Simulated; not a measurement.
LuIr₂:
```yaml
crystal:
  lattice:
    - [0.00000, 3.71312, 3.71312]
    - [3.71312, 0.00000, 3.71312]
    - [3.71312, 3.71312, 0.00000]
  atoms:
    - { symbol: Ir, position: [0.12500, 0.12500, 0.12500] }
    - { symbol: Ir, position: [0.62500, 0.12500, 0.12500] }
    - { symbol: Ir, position: [0.12500, 0.12500, 0.62500] }
    - { symbol: Ir, position: [0.12500, 0.62500, 0.12500] }
    - { symbol: Lu, position: [0.50000, 0.50000, 0.50000] }
    - { symbol: Lu, position: [0.75000, 0.75000, 0.75000] }
```

Relaxed with PBEsol.

Question: Map the valence electron density (e/Å³), cut off at 4 on the plane through (0.125, 0.125, 0.125) spanned by u = [1, 0, 0] and v = [-1, 1, 1] in lattice vectors, from PBEsol in a plane-wave PAW code.

Answer: x is the fraction of u, y of v (the angle between them is 90°; rows are the nearest grid lines); atoms in the plane: Ir at (0.00, 0.00), Ir at (0.50, 0.00), Lu at (0.75, 0.38), Lu at (0.25, 0.62).
```
|999941111499999994111149999|
|999721001279999972100127999|
|997310000137999731100113799|
|111000000001111110000001111|
|000000000000000000000000000|
|000000000000000000000000000|
|000013553100000000000000000|
|000259999520000000000000000|
|001799999971000000000000000|
|002899999982000000000000000|
|001499999941000000000000000|
|000012332100000000000000000|
|000000000000000001233210000|
|000000000000000149999994100|
|000000000000000289999998200|
|000000000000000179999997100|
|000000000000000025999952000|
|000000000000000001355310000|
|000000000000000000000000000|
|000000000000000000000000000|
|111100000011111100000000111|
|997311001137999731000013799|
|999721001279999972100127999|
|999941111499999994111149999|
```
Scale: ten equal steps from 0.108 (start of '0') to 4.00 (end of '9'), in the order '0123456789'; x runs from 0.000 to 1.00, y from 0.000 (bottom) to 1.00 (top).

The density is the valence pseudo-density with augmentation charge, so density and ELF within about 1 Å of a nucleus are not all-electron values.

Space group Fd-3m (cubic Laves (MgCu2 type)). The workflow started from an entry of the Crystallography Open Database (COD). Its standing as an ambient phase is unchecked. Symmetry was held in the PBEsol relaxation; its stability against distortions is not shown here. No spin polarisation was allowed. Scalar-relativistic: spin–orbit coupling is off unless named, which matters more the heavier the elements.

Potentials: the later of the program's two PAW sets.
